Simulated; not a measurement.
# ScHg: one input, then a changed one

The cell is COD entry 1522352, as deposited and not checked against the literature; nothing was relaxed. The listed cell was then made from it by scaling, straining or moving an atom.

First run: DFT, PBEsol, all-electron LAPW, scalar-relativistic.

Command: `dft run input.yaml --threads 1 --pin off --max-ram 2048MiB --backend cpu --events-out ev --progress --plain --runs-dir out` The run took 30 s on 1 thread of Intel(R) Xeon(R) Platinum 8488C (Sapphire Rapids) (shared host), peak memory 0.49 GiB.

```yaml
crystal:
  lattice:
    - [3.5257947253, 0.0, 0.0]
    - [0.0, 3.5257947253, 0.0]
    - [0.0, 0.0, 3.5257947253]
  atoms:
    - { symbol: Sc, position: [0.5, 0.5, 0.5] }
    - { symbol: Hg, position: [0.0, 0.0, 0.0] }
kpoints:
  mp_grid: { grid: [12, 12, 12] }
scf:
  occupations: { method: fermi_dirac, width: 0.08 }
hamiltonian:
  xc: pbesol
  pseudopotentials: { kind: all_electron, lapw: { basis_error: 0.0005 } }
output:
  forces: true
  stress: true
  eigenvalues: true
```

Result: converged; pressure -3.89 GPa; 9 SCF iterations.

Spin polarisation is left out, and whether a magnetic state lies lower isn't shown here.

No spin–orbit coupling, which matters for the heavy atoms here.

The input is then changed:

```diff
@@ -8,7 +8,8 @@
     - { symbol: Hg, position: [0.0, 0.0, 0.0] }
 kpoints:
-  mp_grid: { grid: [12, 12, 12] }
+  mp_grid: { grid: [4, 4, 4] }
 scf:
   occupations: { method: fermi_dirac, width: 0.08 }
+  mixing: { algorithm: anderson, beta: 0.9, ndim: 16 }
 hamiltonian:
   xc: pbesol
```

(1) What does the second run give?

Results:

(1) It converged; energy at zero smearing +62.0 meV/atom from the first run; pressure -3.47 GPa; 8 SCF iterations.
